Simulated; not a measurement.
Zr₃N₄:
```yaml
crystal:
  lattice:
    - [-3.38812, 3.38812, 3.38812]
    - [3.38812, -3.38812, 3.38812]
    - [3.38812, 3.38812, -3.38812]
  atoms:
    - { symbol: N, position: [0.12949, 0.12949, 0.12949] }
    - { symbol: N, position: [0.87051, 0.50000, 0.00000] }
    - { symbol: N, position: [0.50000, 0.00000, 0.37051] }
    - { symbol: N, position: [0.00000, 0.87051, 0.50000] }
    - { symbol: N, position: [0.37051, 0.50000, 0.00000] }
    - { symbol: N, position: [0.62949, 0.62949, 0.62949] }
    - { symbol: N, position: [0.00000, 0.37051, 0.50000] }
    - { symbol: N, position: [0.50000, 0.00000, 0.87051] }
    - { symbol: Zr, position: [0.25000, 0.62500, 0.37500] }
    - { symbol: Zr, position: [0.37500, 0.25000, 0.62500] }
    - { symbol: Zr, position: [0.75000, 0.87500, 0.12500] }
    - { symbol: Zr, position: [0.12500, 0.75000, 0.87500] }
    - { symbol: Zr, position: [0.62500, 0.37500, 0.25000] }
    - { symbol: Zr, position: [0.87500, 0.12500, 0.75000] }
```

This is the r²SCAN-relaxed structure.

Question: All from r²SCAN (plane waves, PAW), unless another level is named. Estimate the bulk modulus (Birch–Murnaghan fit).

Answer: 188 GPa.

Question: Give the highest zone-centre frequency (without LO–TO term).

Answer: 676 cm⁻¹.

Space group I-43d. Symmetry was held in the r²SCAN relaxation; of distortions, only those at the zone centre were tested. The run is not spin-polarised.

Potentials: the later of the program's two PAW sets.
